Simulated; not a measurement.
## MoS2 with an S vacancy: do the settings matter for the field gradients?

Cell: a supercell of MoS2 (space group P6_3/mmc) built from a COD entry, with all atoms left at the host's positions.

```
CELL_PARAMETERS angstrom
9.50700 0.00000 0.00000
-3.16900 5.48887 0.00000
0.00000 0.00000 12.32400
ATOMIC_POSITIONS crystal
Mo 0.11111 0.33333 0.25000
Mo 0.11111 0.83333 0.25000
Mo 0.44444 0.33333 0.25000
Mo 0.44444 0.83333 0.25000
Mo 0.77778 0.33333 0.25000
Mo 0.77778 0.83333 0.25000
Mo 0.22222 0.16667 0.75000
Mo 0.22222 0.66667 0.75000
Mo 0.55556 0.16667 0.75000
Mo 0.55556 0.66667 0.75000
Mo 0.88889 0.16667 0.75000
Mo 0.88889 0.66667 0.75000
S 0.11111 0.83333 0.62300
S 0.44444 0.33333 0.62300
S 0.44444 0.83333 0.62300
S 0.77778 0.33333 0.62300
S 0.77778 0.83333 0.62300
S 0.22222 0.16667 0.12300
S 0.22222 0.66667 0.12300
S 0.55556 0.16667 0.12300
S 0.55556 0.66667 0.12300
S 0.88889 0.16667 0.12300
S 0.88889 0.66667 0.12300
S 0.11111 0.33333 0.87700
S 0.11111 0.83333 0.87700
S 0.44444 0.33333 0.87700
S 0.44444 0.83333 0.87700
S 0.77778 0.33333 0.87700
S 0.77778 0.83333 0.87700
S 0.22222 0.16667 0.37700
S 0.22222 0.66667 0.37700
S 0.55556 0.16667 0.37700
S 0.55556 0.66667 0.37700
S 0.88889 0.16667 0.37700
S 0.88889 0.66667 0.37700
```

Atoms are numbered from 1 in the order listed; like atoms form one site, named after its first atom.

Reference run. The numbers come from a DFT calculation (PBE, plane waves and PAW, scalar-relativistic, collinear spin, 420 eV cutoff, Γ-centred 3×4×2 k-points, Fermi–Dirac smearing 0.01 eV, cell charge +1). Start moments as typed (μB): 0 0 0 0 0 0 0.5 0.5 0 0 0.5 0 0 0 0 0 0 0 0 0 0 0 0 0 0 0 0 0 0 0 0 0 0 0 0 by atom.

Problem. The input is changed as follows: `kpoints.mp_grid.grid`: [3, 4, 2] → [1, 1, 1]; `scf.max_iter`: not typed → 100. What happens to V_zz (10²¹ V/m²) and η?

Solution. 

| site | atom | V_zz reference | η reference | V_zz changed | η changed |
| --- | --- | --- | --- | --- | --- |
| Mo1 | 1 | -6.88 | 0.01 | -5.41 | 0.25 |
| Mo7 | 7 | -10.33 | 0.40 | -10.74 | 0.71 |
| Mo8 | 8 | -10.21 | 0.40 | -11.89 | 0.65 |
| Mo11 | 11 | -10.87 | 0.39 | -8.60 | 0.09 |
| Mo12 | 12 | -8.16 | 0.05 | -6.57 | 0.64 |
| S13 | 13 | 3.33 | 0.97 | -6.85 | 0.56 |
| S14 | 14 | -4.00 | 0.56 | -6.71 | 0.93 |
| S16 | 16 | -4.09 | 0.48 | -6.66 | 0.76 |
| S27 | 27 | -4.90 | 0.55 | -8.61 | 0.41 |
| S29 | 29 | -5.23 | 0.52 | -7.84 | 0.73 |
| S32 | 32 | -4.85 | 0.00 | -6.67 | 0.55 |
| S34 | 34 | -5.23 | 0.01 | -6.91 | 0.52 |

The largest change of V_zz along a kept axis is on S27, from -4.90 to -8.61. In per cent, |V_zz| changes by -21 to +16 on Mo, +32 to +76 on S (all sites that start above 2, bar those whose gradient vanishes or changes sign or whose main axis turns by over 40°). Where |V_zz| stays above 0.1 and the axes keep their order, η moves most on Mo12, from 0.05 to 0.64. On S13 the largest principal value lies along another axis in the second run, so the two V_zz can't be compared directly. The table leaves out 23 of the 35 sites, with |V_zz| up to 7.62; their tensors move by 3.31 at most along any direction. The statements above cover all sites. The changed run opens a gap. The absolute magnetisation of the cell goes from 0.0 to 1.2 μB. SCF iterations: 20 and 21. New warnings: stability check not made. The changed input holds the Γ point alone as its k-mesh, so its numbers aren't properties of the crystal.

On the reference run: The defect repeats with the cell of 35 atoms, so it feels its images: sites between two images don't show the values beside a lone defect, and zeros or small values of η there can come from the images' arrangement. Mo and S carry a gradient in the pure host already, so the values there aren't the defect's effect alone. A uniform background compensates the cell's charge. The defect cell has no gap above 0.1 eV on its mesh, so the values can hang on the smearing and the k-mesh. Without spin–orbit coupling (the program notes it for Mo) the gradients can shift by some per cent, and by up to a factor of two, as the program warns. The start moments die out, and the run ends without spin. The neighbours have not yet relaxed around the defect (largest force 0.83 eV/Å), so a real crystal will differ.

Run times: of two timed runs behind this (inputs of 35 atoms), the shorter took 19 s of wall time and the longer 4.2 min, on 4 threads of Arm Neoverse V2. Launch command: `dft run input.yaml --threads 4 --pin off --max-ram 10240MiB --backend cpu --events-out ev --progress --plain --runs-dir out`. The machines were shared with other jobs. The program was a development build.
